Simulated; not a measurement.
Input and command of a calculation (plane waves; scalar-relativistic PAW potentials unless the input names others):

```yaml
crystal:
  lattice:
    - [3.4848885293, -0.0002783683, 0.0026807442]
    - [-0.0003857606, 4.8401542921, 0.0006804699]
    - [-0.0037788102, 0.0007846795, 5.5576143476]
  atoms:
    - { symbol: Cd, position: [0.7503699987, 0.7535127706, 0.7316808985] }
    - { symbol: Cd, position: [0.2495420612, 0.253525436, 0.2683134938] }
    - { symbol: H, position: [0.7495506686, 0.6825484932, 0.2683122907] }
    - { symbol: H, position: [0.2506289485, 0.1824861062, 0.7316824694] }
    - { symbol: O, position: [0.250448278, 0.0221367047, 0.6215948811] }
    - { symbol: O, position: [0.7496524943, 0.5221425691, 0.3784293495] }
    - { symbol: F, position: [0.2502292021, 0.4818037893, 0.8943546162] }
    - { symbol: F, position: [0.7495783485, 0.9818441308, 0.1056320007] }
basis:
  ecutwfc: 420
kpoints:
  mp_grid: { grid: [8, 6, 4] }
hamiltonian:
  xc: PBE-sol
  dispersion: d3bj
scf:
  occupations: { method: gaussian, width: 0.02 }
  max_iter: 80
output:
  forces: true
  eigenvalues: true
  stress: true
```

```bash
dft run input.yaml --threads 2 --pin off --max-ram 5120MiB --backend cpu --events-out ev --progress --plain --runs-dir out
```

Problem. What is wrong with this input?

Solution. The program refuses it, because of an unknown functional (hamiltonian.xc: "pbe" → "PBE-sol"; the functional meant is spelt pbesol). With the sound run's settings it is accepted.

Abridged log:
```
Error: YAML parse error: error: line 20 column 7: hamiltonian.xc: unknown variant `PBE-sol`, expected one of `lda`, `lda-pw`, `pw92`, `pbe`, `pbesol`, `rpbe`, `revpbe`, `blyp`, `pbe0`, `revpbe0`, `b3lyp`, `b3lyp5`, `hse06`, `wpbeh`, `hiss`, `lc_wpbe`, `cam_b3lyp`, `hf`, `r2scan`, `r2scanh`, `r2scan0`, `r2scan50`
  --> <input>:20:7
   |
18 |   mp_grid: { grid: [8, 6, 4] }
19 | hamiltonian:
20 |   xc: PBE-sol
   |       ^ hamiltonian.xc: unknown variant `PBE-sol`, expected one of `lda`, `lda-pw`, `pw92`, `pbe`, `pbesol`, `rpbe`, `revpbe`, `blyp`, `pbe0`, `revpbe0`, `b3lyp`, `b3lyp5`, `hse06`, `wpbeh`, `hiss`, `lc_wpbe`, `cam_b3lyp`, `hf`, `r2scan`, `r2scanh`, `r2scan0`, `r2scan50`
21 |   dispersion: d3bj
22 | scf:
   |
```